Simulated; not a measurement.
# Structure relaxation, Pb

The start is a generated cell, Pb built in the lonsdaleite structure type. Cell shape, volume and atoms are optimised at zero target pressure with PBEsol (plane waves to 420 eV, PAW, scalar-relativistic). First-step values are on the input's coarse k-mesh.

Input (later rounds restart from its end on a renewed k-mesh):
Input:
```yaml
crystal:
  lattice:
    - [4.9129734, 0, 0]
    - [-2.4564867, 4.2547597, 0]
    - [0, 0, 8.194166]
  atoms:
    - { symbol: Pb, position: [0.33333333, 0.66666667, 0.05995] }
    - { symbol: Pb, position: [0.66666667, 0.33333333, 0.55995] }
    - { symbol: Pb, position: [0.66666667, 0.33333333, 0.94005] }
    - { symbol: Pb, position: [0.33333333, 0.66666667, 0.44005] }
basis: { ecutwfc: 420, ecutrho_ratio: 4, xc_grid: 2, fft_grid_basis: typed }
kpoints: { mp_grid: { grid: [8, 8, 4] } }
hamiltonian:
  xc: pbesol
  dispersion: none
  pseudopotentials: { paw: { folder: ./paw }, kind: paw }
scf: { occupations: { method: fermi_dirac, width: 0.05 } }
relax: { f_tol: 0.01, max_steps: 100, cell: { stress_tol: 0.02 } }
output: { forces: true, stress: true }
```

**Question.** How much energy is released per atom?

**Answer.** 0.01 eV/atom.

**Question.** How do the shortest distances between atoms change?

**Answer.** The closest pairs of elements (up to four, under 3.6 Å), start → end: Pb–Pb 3.00 → 2.99 Å.

**Question.** Give the final cell and atomic positions.

**Answer.** 
```cif
data_Pb4
_chemical_formula_sum 'Pb4'
_space_group_name_H-M_alt 'P63/mmc'
_space_group_IT_number 194
_space_group_name_Hall '-P 6c 2c'
_cell_length_a 4.86646
_cell_length_b 4.86646
_cell_length_c 8.03352
_cell_angle_alpha 90.000
_cell_angle_beta 90.000
_cell_angle_gamma 120.000
loop_
_atom_site_label
_atom_site_type_symbol
_atom_site_symmetry_multiplicity
_atom_site_Wyckoff_symbol
_atom_site_fract_x
_atom_site_fract_y
_atom_site_fract_z
_atom_site_occupancy
Pb1 Pb 4 f 0.33333 0.66667 0.06310 1
```

The space group stays P6₃/mmc (No. 194) (the run could not lower it); the end is AFLOW prototype A_hP4_194_f (as in C), with 4 atoms in the primitive cell. Final values are on a 11×11×6 k-mesh of the relaxed cell. No spin polarisation in the result.

The run could not lose the symmetry of its start, so the end can be a saddle point.

The relaxed structure here is a generated cell of Pb: the first start was made by placing the elements on the sites of a structure type, and the end was not matched to a known phase here, so it may be hypothetical. Known forms of Pb include space group No. 225.
